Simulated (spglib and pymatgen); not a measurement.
Film: TlBr, Pm-3m (No. 221), a = b = c = 3.9999 Å, α = β = γ = 90.00°.

Substrate: Ge, Fd-3m, origin choice 1 (No. 227), a = b = c = 5.6749 Å, α = β = γ = 90.00°; face (110).

Task: How well do low-index faces of TlBr match Ge (110)? Give a small common cell within about 3 % in length and 1 % in angle.

Result: This is not unique; one that fits is lattice matching after Zur and McGill, cells up to 250 Å², about 3 % in length and 1 % in angle, strain as put on the film; geometry alone, chemistry at the interface ignored.

| film face | film meshes | substrate meshes | area (Å²) | side 1 (Å) | side 2 (Å) | angle (°) | strain 1 (%) | strain 2 (%) |
|---|---|---|---|---|---|---|---|---|
| (001) | 7 | 5 | 113.9 | 4.01 | 28.37 | 90.0 | +0.3 | +1.3 |
| (110) | 1 | 1 | 22.8 | 4.01 | 5.67 | 90.0 | +0.3 | +0.3 |
| (111) | 4 | 5 | 113.9 | 5.67 | 20.06 | 90.0 | +0.3 | +2.4 |
| (211) | 4 | 7 | 159.4 | 5.67 | 28.09 | 90.0 | +0.3 | +1.4 |

Ge: Structure: Materials Project mp-32, relaxed with DFT.

Structure: Materials Project mp-22875, relaxed with DFT. (spglib and pymatgen; tolerance 0.01 Å.)
